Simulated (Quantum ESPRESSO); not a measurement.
```cif
data_AlAs2Ga
_chemical_formula_sum 'Al1 Ga1 As2'
_space_group_name_H-M_alt 'P 1'
_space_group_IT_number 1
_cell_length_a 6.93706
_cell_length_b 6.93706
_cell_length_c 6.93706
_cell_angle_alpha 33.599
_cell_angle_beta 33.599
_cell_angle_gamma 33.599
loop_
_space_group_symop_operation_xyz
  'x, y, z'
loop_
_atom_site_label
_atom_site_type_symbol
_atom_site_fract_x
_atom_site_fract_y
_atom_site_fract_z
_atom_site_occupancy
Al1 Al 0.99972 0.99972 0.99972 1
Ga1 Ga 0.50013 0.50013 0.50013 1
As1 As 0.12497 0.12497 0.12497 1
As2 As 0.62519 0.62519 0.62519 1
```

Cell and atoms were relaxed with PBEsol from Materials Project entry mp-1228891, within its symmetry.

### Question
What does PBE (stringent potentials; Quantum ESPRESSO, PseudoDojo norm-conserving, 114 Ry, no spin-orbit coupling) give for the electronic structure near the Fermi level?

### Answer
The PBE gap is direct, 0.90 eV at Γ. Spin-orbit splittings are left out.

The structure is a Materials Project entry; no match was found in the copy of COD used, and its stability was not checked.
